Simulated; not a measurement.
Input file for the program:

Input:
```yaml
crystal:
  lattice:
    - [3.3142585474, 0.0, 0.0]
    - [-1.6571292737, 2.8702320967, 0.0]
    - [0.0, 0.0, 10.51227]
  atoms:
    - { symbol: Sc, position: [0.0, 0.0, 0.0] }
    - { symbol: Sc, position: [0.0, 0.0, 0.5] }
    - { symbol: Sc, position: [0.3333333333, 0.6666666667, 0.25] }
    - { symbol: Sc, position: [0.6666666667, 0.3333333333, 0.75] }
kpoints:
  mp_grid: { grid: [11, 11, 3] }
basis: { xc_grid: 2 }
hamiltonian:
  xc: pbe
  pseudopotentials: { kind: paw }
scf:
  occupations: { method: gaussian, width: 0.1 }
relax:
  f_tol: 0.02
  max_steps: 150
  cell: {}
output: { eigenvalues: true }
```

Output (shortened):

```
Pseudopotential: Sc, paw, valence charge 11
Functional definition: PBE
Crystal: 4 atoms, lattice volume = 100.000 Å³
Basis set: ecut = 420 eV, 1991 PW (Γ), exchange–correlation on 48×48×144 points (8 copies of the dense FFT grid, shifted against one another)
Bands: 27, of which v1, the nominal top of the filled ones, is band 22 counted from 1 (21 counted from 0)
Symmetry: 24 space group operations
Space group: P63/mmc (ITA 194), of the structure as read, at distance tolerance 4.6e-5 Å
k-points: 32 of 363
SCF iter   1: F=—  HF=-8543.158630 eV  |F-HF|=—  |Δ(HF+E_count)|=         —  Δρ=1.77e-3  dr2=3.05e-3  ethr=1.77e-3  ⟨swp⟩=4.9  Hψ=3501  notcnv=0
preconditioner: auto → Kerker (q_TF=auto, 2.379 Å⁻¹)
SCF iter   2: F=—  HF=-8543.158131 eV  |F-HF|=—  |Δ(HF+E_count)|=   4.99e-4  Δρ=1.06e-3  dr2=1.25e-3  ethr=6.94e-6  ⟨swp⟩=1.7  Hψ=1162  notcnv=0
SCF iter   3: F=—  HF=-8543.158227 eV  |F-HF|=—  |Δ(HF+E_count)|=   9.63e-5  Δρ=3.44e-4  dr2=2.58e-4  ethr=2.85e-6  ⟨swp⟩=2.1  Hψ=1094  notcnv=0
SCF iter   4: F=—  HF=-8543.158202 eV  |F-HF|=—  |Δ(HF+E_count)|=   2.50e-5  Δρ=1.17e-4  dr2=1.48e-5  ethr=5.87e-7  ⟨swp⟩=2.0  Hψ=979  notcnv=0
SCF iter   5: F=—  HF=-8543.158138 eV  |F-HF|=—  |Δ(HF+E_count)|=   6.48e-5  Δρ=4.36e-5  dr2=3.68e-6  ethr=3.37e-8  ⟨swp⟩=1.5  Hψ=889  notcnv=0
SCF iter   6: F=—  HF=-8543.158137 eV  |F-HF|=—  |Δ(HF+E_count)|=   3.05e-7  Δρ=1.05e-5  dr2=1.43e-7  ethr=8.35e-9  ⟨swp⟩=1.7  Hψ=919  notcnv=0
SCF iter   7: F=-8543.158137 eV  HF=-8543.158137 eV  |F-HF|=2.69e-8  |Δ(HF+E_count)|=   2.27e-8  Δρ=3.53e-6  dr2=3.42e-8  ethr=2.27e-10  ⟨swp⟩=5.2  Hψ=2837  notcnv=0
SCF 1 converged in 7 iterations: F = -8543.158137 eV  dr2 = 3.42e-8
relax step   1: F+E_penalty+E_count = -8543.15813729 eV  Δ(F+E_penalty+E_count) = +0.000e0 eV  max|allowed force component| = 7.401e-17 eV/Å  Δτ_max = 0.0000 Å  P = -0.768 GPa  Ω = 100.000 Å³  (7 SCF iters, dr2 threshold 1.00e-7 eV, accepted)
Crystal: 4 atoms, lattice volume = 98.089 Å³
Basis set: ecut = 420 eV, 1967 PW (Γ), exchange–correlation on 48×48×144 points (8 copies of the dense FFT grid, shifted against one another)
iter 1 solved again at ethr=1.12e-7 eV; its pass at ethr=3.10e-3 eV (dr2=4.94e-5 eV) is discarded
SCF iter   1: F=—  HF=-8543.162156 eV  |F-HF|=—  |Δ(HF+E_count)|=         —  Δρ=2.34e-4  dr2=5.29e-5  ethr=1.12e-7  ⟨swp⟩=3.0  Hψ=5386  notcnv=0
preconditioner: auto → Kerker (q_TF=auto, 2.387 Å⁻¹)
SCF iter   2: F=—  HF=-8543.162094 eV  |F-HF|=—  |Δ(HF+E_count)|=   6.15e-5  Δρ=1.46e-4  dr2=1.90e-5  ethr=1.12e-7  ⟨swp⟩=1.2  Hψ=870  notcnv=0
SCF iter   3: F=—  HF=-8543.162100 eV  |F-HF|=—  |Δ(HF+E_count)|=   5.91e-6  Δρ=3.59e-5  dr2=1.60e-6  ethr=4.32e-8  ⟨swp⟩=2.0  Hψ=957  notcnv=0
iter 4 did not close the SCF: its close was put off for the readings that it lacked (scf_convergence_deferred on its scf_iter line)
SCF iter   4: F=-8543.162100 eV  HF=-8543.162100 eV  |F-HF|=5.94e-8  |Δ(HF+E_count)|=   6.48e-8  Δρ=9.64e-6  dr2=1.61e-7  ethr=3.65e-9  ⟨swp⟩=2.0  Hψ=977  notcnv=0
iter 5 did not close the SCF: its close was put off for the readings that it lacked (scf_convergence_deferred on its scf_iter line)
SCF iter   5: F=-8543.162100 eV  HF=-8543.162100 eV  |F-HF|=1.07e-9  |Δ(HF+E_count)|=   5.20e-9  Δρ=1.64e-6  dr2=3.66e-9  ethr=3.66e-10  ⟨swp⟩=1.9  Hψ=959  notcnv=0
SCF iter   6: F=-8543.162100 eV  HF=-8543.162100 eV  |F-HF|=1.29e-10  |Δ(HF+E_count)|=  5.89e-10  Δρ=4.26e-7  dr2=2.25e-10  ethr=8.32e-12  ⟨swp⟩=1.0  Hψ=2041  notcnv=0
SCF 2 converged in 6 iterations: F = -8543.162100 eV  dr2 = 2.25e-10
relax step   2: F+E_penalty+E_count = -8543.16210012 eV  Δ(F+E_penalty+E_count) = -3.963e-3 eV  max|allowed force component| = 2.012e-16 eV/Å  Δτ_max = 0.0000 Å  P = +0.220 GPa  Ω = 98.089 Å³  energy of the carried Pulay correction = +2.806e-4 eV  (6 SCF …
Crystal: 4 atoms, lattice volume = 98.494 Å³
iter 1 solved again at ethr=3.78e-9 eV; its pass at ethr=3.10e-3 eV (dr2=1.67e-6 eV) is discarded
SCF iter   1: F=—  HF=-8543.162408 eV  |F-HF|=—  |Δ(HF+E_count)|=         —  Δρ=3.75e-5  dr2=9.70e-7  ethr=3.78e-9  ⟨swp⟩=4.1  Hψ=5420  notcnv=0
preconditioner: auto → Kerker (q_TF=auto, 2.385 Å⁻¹)
SCF iter   2: F=—  HF=-8543.162336 eV  |F-HF|=—  |Δ(HF+E_count)|=   7.22e-5  Δρ=2.45e-5  dr2=4.42e-7  ethr=2.20e-9  ⟨swp⟩=1.0  Hψ=864  notcnv=0
iter 3 did not close the SCF: its close was put off for the readings that it lacked (scf_convergence_deferred on its scf_iter line)
SCF iter   3: F=-8543.162337 eV  HF=-8543.162337 eV  |F-HF|=6.69e-9  |Δ(HF+E_count)|=   3.70e-7  Δρ=3.93e-6  dr2=1.26e-8  ethr=1.00e-9  ⟨swp⟩=2.0  Hψ=1060  notcnv=0
iter 4 did not close the SCF: its close was put off for the readings that it lacked (scf_convergence_deferred on its scf_iter line)
SCF iter   4: F=-8543.162337 eV  HF=-8543.162337 eV  |F-HF|=1.09e-10  |Δ(HF+E_count)|=   7.89e-9  Δρ=8.22e-7  dr2=7.77e-10  ethr=2.85e-11  ⟨swp⟩=2.0  Hψ=1015  notcnv=0
iter 5 did not close the SCF: its close was put off for the readings that it lacked (scf_convergence_deferred on its scf_iter line)
SCF iter   5: F=-8543.162337 eV  HF=-8543.162337 eV  |F-HF|=8.37e-11  |Δ(HF+E_count)|=  7.09e-11  Δρ=2.36e-7  dr2=1.13e-10  ethr=1.77e-12  ⟨swp⟩=2.0  Hψ=969  notcnv=0
SCF iter   6: F=-8543.162337 eV  HF=-8543.162337 eV  |F-HF|=0.00e0  |Δ(HF+E_count)|=  1.64e-11  Δρ=6.93e-8  dr2=6.56e-12  ethr=1.00e-12  ⟨swp⟩=1.0  Hψ=1861  notcnv=0
SCF 3 converged in 6 iterations: F = -8543.162337 eV  dr2 = 6.56e-12
relax step   3: F+E_penalty+E_count = -8543.16233660 eV  Δ(F+E_penalty+E_count) = -2.365e-4 eV  max|allowed force component| = 2.220e-16 eV/Å  Δτ_max = 0.0000 Å  P = +0.004 GPa  Ω = 98.494 Å³  energy of the carried Pulay correction = +2.205e-4 eV  (6 SCF …
Crystal: 4 atoms, lattice volume = 98.494 Å³
iter 1 solved again at ethr=4.63e-7 eV; its pass at ethr=3.10e-3 eV (dr2=2.04e-4 eV) is discarded
SCF iter   1: F=—  HF=-8543.162184 eV  |F-HF|=—  |Δ(HF+E_count)|=         —  Δρ=2.27e-5  dr2=6.57e-8  ethr=4.63e-7  ⟨swp⟩=3.0  Hψ=5587  notcnv=0
preconditioner: auto → Kerker (q_TF=auto, 2.385 Å⁻¹)
SCF iter   2: F=—  HF=-8543.162115 eV  |F-HF|=—  |Δ(HF+E_count)|=   6.95e-5  Δρ=1.20e-5  dr2=1.84e-8  ethr=1.49e-10  ⟨swp⟩=2.2  Hψ=1463  notcnv=0
SCF iter   3: F=—  HF=-8543.162115 eV  |F-HF|=—  |Δ(HF+E_count)|=   2.13e-8  Δρ=8.25e-7  dr2=1.59e-10  ethr=4.17e-11  ⟨swp⟩=2.0  Hψ=1554  notcnv=0
iter 4 did not close the SCF: its close was put off for the readings that it lacked (scf_convergence_deferred on its scf_iter line)
SCF iter   4: F=-8543.162115 eV  HF=-8543.162115 eV  |F-HF|=3.64e-12  |Δ(HF+E_count)|=  9.64e-11  Δρ=8.83e-8  dr2=5.82e-12  ethr=1.00e-12  ⟨swp⟩=1.8  Hψ=962  notcnv=0
iter 5 did not close the SCF: its close was put off for the readings that it lacked (scf_convergence_deferred on its scf_iter line)
SCF iter   5: F=-8543.162115 eV  HF=-8543.162115 eV  |F-HF|=1.82e-12  |Δ(HF+E_count)|=  3.64e-12  Δρ=3.31e-8  dr2=1.26e-12  ethr=1.00e-12  ⟨swp⟩=1.0  Hψ=864  notcnv=0
iter 6 did not close the SCF: its close was put off for the readings that it lacked (scf_convergence_deferred on its scf_iter line)
SCF iter   6: F=-8543.162115 eV  HF=-8543.162115 eV  |F-HF|=0.00e0  |Δ(HF+E_count)|=  1.82e-12  Δρ=9.32e-9  dr2=9.89e-14  ethr=1.00e-12  ⟨swp⟩=1.0  Hψ=864  notcnv=0
iter 7 did not close the SCF: its close was put off for the readings that it lacked (scf_convergence_deferred on its scf_iter line)
SCF iter   7: F=-8543.162115 eV  HF=-8543.162115 eV  |F-HF|=0.00e0  |Δ(HF+E_count)|=    0.00e0  Δρ=1.59e-9  dr2=2.44e-15  ethr=1.00e-12  ⟨swp⟩=1.0  Hψ=864  notcnv=0
SCF iter   8: F=-8543.162115 eV  HF=-8543.162115 eV  |F-HF|=0.00e0  |Δ(HF+E_count)|=  1.82e-12  Δρ=5.16e-10  dr2=2.76e-16  ethr=1.00e-12  ⟨swp⟩=1.0  Hψ=1856  notcnv=0
SCF 4 converged in 8 iterations: F = -8543.162115 eV  dr2 = 2.76e-16
relax step   4: F+E_penalty+E_count = -8543.16211453 eV  Δ(F+E_penalty+E_count) = +2.221e-4 eV  max|allowed force component| = 2.244e-16 eV/Å  Δτ_max = 0.0000 Å  P = +0.004 GPa  Ω = 98.494 Å³  stress off target by 3.79e-2 GPa  SCF on the basis re-selected at …
basis re-selected at this cell: Δ(F+E_penalty+E_count) = +2.221e-4 eV, ΔP = +0.000 GPa vs the last step
the relaxation is at rest under the 24 symmetry operations that the run kept from its start: a minimum is not shown …
SCF converged after 8 iterations
Stability not checked: this state was not tested for a lower state beside it, because too few of the mixer's solves of this state at the end of the SCF gave a …
Free energy (F): -8543.162115 eV
Harris-Foulkes:  -8543.162115 eV  (|F-HF|=0.00e0)
Internal energy: -8543.120729 eV  (E = F + TS)
E sigma→0 (E₀):  -8543.141422 eV
Entropy (-TS):   -0.041385 eV (-10.346 meV/atom)
Fermi energy:    9.299611 eV
--- Per-component energies (eV) ---
  E_band       = -673.761879
  E_kinetic    = 1041.341385
  E_local      = -3371.616864  (includes V_loc(G=0)·N_el)
  E_nonlocal   = 333.197856
  E_hartree    = 1151.286766
  E_xc         = -416.121554
  E_vxc        = -514.984266  (∫ρ·V_xc dr)
  E_paw        = -3821.993885  (= ΣΔE_a)
  E_vpaw       = -464.273568  (= ΣTr[D̂ρ^β])
  E_aug_tail   = 0.000045  (compensation charges beyond the density's cutoff)
  E_ewald      = -3459.214479
  E_smearing   = -0.041385  (= −TS)
  E_closure    =  0.000000  (closes the sum)
  Σ components = -8543.162115   (vs F -8543.162115, Δ=0.00e0)
  [band-id]    e_kinetic+e_local+e_nonlocal+2·e_hartree+e_vxc+e_vpaw+e_augmentation_tail = -673.761879   (vs E_band -673.761879, Δ=-9.19e-7)
--- Forces (eV/Å), atoms counted from 1 ---
  atom   1  Sc     0.00000000     0.00000000     0.00000000
  atom   2  Sc     0.00000000     0.00000000     0.00000000
  atom   3  Sc     0.00000000     0.00000000     0.00000000
  atom   4  Sc     0.00000000     0.00000000     0.00000000
  max |Σ_I F_I| component: 2.78e-17 eV/Å
--- Stress (GPa, compression-positive) ---
       -0.013205       0.000000       0.000000
        0.000000      -0.013205       0.000000
        0.000000       0.000000       0.037878
  P = ⅓ Tr σ = 0.0038 GPa (0.038 kbar)
--- Band table (eV; the first three rows and the last of 32) ---
  k-point 0: bands = ["-40.1290", "-40.1028", "-40.0886", "-40.0621", "-18.9487", "-18.7621", "-18.7230", "-18.6026", "-18.6026", "-18.5735", "-18.5735", "-18.5724", "-18.5724", "-18.5431", "-18.5431", "-18.5295", "4.1425", "5.6325", "5.6454", "7.6056", …
  k-point 1: bands = ["-40.1248", "-40.1135", "-40.0778", "-40.0664", "-18.9217", "-18.8478", "-18.6355", "-18.5986", "-18.5986", "-18.5878", "-18.5878", "-18.5582", "-18.5581", "-18.5581", "-18.5471", "-18.5471", "4.3239", "4.8465", "6.5542", "7.3168", …
  k-point 2: bands = ["-40.1251", "-40.1000", "-40.0857", "-40.0604", "-18.9380", "-18.7657", "-18.7287", "-18.6242", "-18.6099", "-18.5878", "-18.5876", "-18.5787", "-18.5776", "-18.5656", "-18.5463", "-18.5339", "4.3243", "5.7914", "5.8041", "7.7643", …
  k-point 31: bands = ["-40.0638", "-40.0635", "-40.0487", "-40.0484", "-18.8568", "-18.8546", "-18.8340", "-18.8128", "-18.7724", "-18.7666", "-18.7414", "-18.7170", "-18.6581", "-18.6455", "-18.6295", "-18.6039", "8.4921", "8.5619", "8.6176", "8.6542", …
--- Relaxed structure (3 steps of the walk, 3 accepted, 1 SCFs on fresh bases) ---
  F+E_penalty+E_count = -8543.16211453 eV   max|allowed force component| = 2.244e-16 eV/Å   (the final SCF, on the basis selected at the relaxed cell)
  cell:  # Å, volume = 98.4936 Å³
    - [3.292469666864829, 0.0, 0.0]
    - [-1.6462348334324144, 2.8513623726946298, 0.0]
    - [0.0, 0.0, 10.49141108453331]
  atoms:
    - { symbol: Sc, position: [0.0, 0.0, 0.0] }
    - { symbol: Sc, position: [0.0, 0.0, 0.5000000000000001] }
    - { symbol: Sc, position: [0.33333333333333337, 0.6666666666666669, 0.25000000000000006] }
    - { symbol: Sc, position: [0.6666666666666667, 0.33333333333333337, 0.7500000000000001] }
```

Cost: roughly 18 core-seconds on shared cores.

Space group P6_3/mmc (dhcp (α-La type)). The start of the workflow was typed in or built on a structure type. Its sites differ from those of the usual phase in this space group: another stacking or structure type. Symmetry was held in the PBE relaxation; whether a distortion lowers the energy is not shown. No spin polarisation was allowed.

Potentials: the later of the program's two PAW sets.

The program is a plane-wave DFT code.
